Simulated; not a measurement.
**Structure search for EuTiSe₂**

All numbers below come from an electronic-structure code, DFT PBE, scalar-relativistic, plane waves, PAW. All cells share a 420 eV cutoff and Γ-centred k meshes spaced at most about 0.3 Å⁻¹ (about 0.25 or finer for metals, 2π included). Spin is collinear.

Formation energies are uncorrected and refer to the elements' standard structures at the same level.

These are static total energies at zero pressure. The comparison covers the computed candidates alone. In such compounds of Eu and Ti a zero gap at this level may well be an artefact, since no Hubbard U is applied. The reference form of Se is held partly by dispersion forces, which this level lacks. The magnetic state reached may not be the lowest.

Invented guesses were relaxed alike, and ends that match in structure, energy and magnetic state were merged. ΔE counts from the first row. Coordination counts Se atoms around Eu and Ti (those within 1.25 times the shortest such distance or 1.15 times the sum of covalent radii; the shortest distance is added where it is long for a bond). The ends were matched against large subsets of the Crystallography Open Database and the Materials Project, so a missing match doesn't prove that a structure is unreported.

```
#                             reached from  type and space group  atoms  Å³/atom            coordination  ΔE (meV/atom)  gap on mesh (eV)           moments  in databases
1  LaNiC2 type (Amm2), changed on relaxing      P4/mmm (No. 123)      4     23.9              Eu 8, Ti 4              0              0.00  parallel, 6.7 μB      no match
2                    CuSnPd2 type (P4/mmm)      P4/mmm (No. 123)      4     21.6              Eu 8, Ti 8            185              0.00  parallel, 6.7 μB      no match
3                              random cell         Cmmm (No. 65)      4     35.1              Eu 2, Ti 2           1076              0.00  parallel, 6.9 μB      no match
4                              random cell      P6/mmm (No. 191)      4     34.6  Eu 6, Ti 12 from 4.2 Å           1788              0.00  parallel, 6.7 μB      no match
```

The lowest: Space group P4/mmm (No. 123), tetragonal, a = 5.010 Å, c = 3.808 Å. Eu is surrounded by 8 Se at 3.15 Å; Ti is surrounded by 4 Se at 2.51 Å; around Se lie 2 Ti at 2.51 Å and 4 Eu at 3.15 Å. Its energy over the elements is −1.28 eV/atom. It lies below the elements, which doesn't yet make it stable against other compounds or structures. An observed structure of this formula, if there is one, may be missing.

```
Eu Ti Se
1.0
     5.01001    0.00000    0.00000
     0.00000    5.01001    0.00000
     0.00000    0.00000    3.80815
Eu Ti Se
1 1 2
Cartesian
  0.0000 0.0000 0.0000
  2.5050 2.5050 1.9041
  2.5050 0.0000 1.9041
  0.0000 2.5050 1.9041
```

The second: Space group P4/mmm (No. 123), tetragonal, a = 4.961 Å, c = 3.518 Å. Around Eu lie 8 Se at 3.04 Å, 4 Ti at 3.51 Å and 2 Eu at 3.52 Å; around Ti lie 8 Se at 3.04 Å, 4 Eu at 3.51 Å and 2 Ti at 3.52 Å; Se has 4 Eu at 3.04 Å, 4 Ti at 3.04 Å and 6 Se at 3.51–3.52 Å. Counting Se atoms around Eu and Ti, the first has Eu 8, Ti 4 and the second has Eu 8, Ti 8. Cells relaxed within their symmetry can be saddle points.

```
CELL_PARAMETERS angstrom
4.96072 0.00000 0.00000
0.00000 4.96072 0.00000
0.00000 0.00000 3.51807
ATOMIC_POSITIONS crystal
Eu 0.00000 0.00000 0.00000
Ti 0.50000 0.50000 0.00000
Se 0.50000 0.00000 0.50000
Se 0.00000 0.50000 0.50000
```

Some structure types and database cells were kept out of the candidates from the start, so a known form may be missing.
